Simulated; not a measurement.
Relaxed TiSi2 (C54 type, space group Fddd):

```
CELL_PARAMETERS angstrom
      0.00000     4.13234     4.28268
      2.40310     0.00000     4.28268
      2.40310     4.13234     0.00000
ATOMIC_POSITIONS crystal
  Si 0.66302 0.33698 0.66302
  Si 0.33698 0.66302 0.33698
  Si 0.58698 0.91302 0.58698
  Si 0.91302 0.58698 0.91302
  Ti 0.00000 0.00000 0.00000
  Ti 0.25000 0.25000 0.25000
```

In each cell atom 6 (Ti, nearest neighbour Si at 2.558 Å; its periodic images, 4.8 Å or more away, move with it) moves by s·(0.707, 0.707, 0.000) (along Cartesian [110]), the rest being held.

The numbers are results of PBE (plane waves to 420 eV, PAW, scalar-relativistic), not measurements. k mesh 10×10×10 (Γ-centred), Fermi-Dirac smearing 0.05 eV. E stands for the smeared free energy. Left out: 2 of 11 points, with atoms too close for the PAW data. With partly filled bands, energies and forces of such displacements shift with the k mesh and the smearing. TiSi2 is run without spin polarisation. TiSi2 was relaxed with its symmetry unable to fall. ΔE is measured from the undisplaced structure. The last digit holds for this mesh only.

```csv
s (Å),ΔE (meV/cell)
-0.616,2343.6
-0.462,1244.7
-0.308,withheld
-0.154,129.3
0.000,0.0
0.154,129.3
0.308,withheld
0.462,1244.7
0.616,2343.6
```

Q: Fit an even polynomial form (powers 2, 4, 6) to the given rows and predict ΔE at s = 0.308.

A: Least squares on the 7 given rows: ΔE = (5406)·s² + (1949)·s⁴ + (214.2)·s⁶, in meV/cell with s in Å; root-mean-square residual 0.05 meV/cell. At 0.308 the fit gives 530.6 meV/cell; the calculation gives 531.1 meV/cell, so the interpolation is off by -0.5 (-0.1 %). The quadratic term alone would give 512.8 meV/cell.

(For displaced atoms, the force is minus the slope of the energy, and its curvature is a force constant, which sets phonon frequencies.)
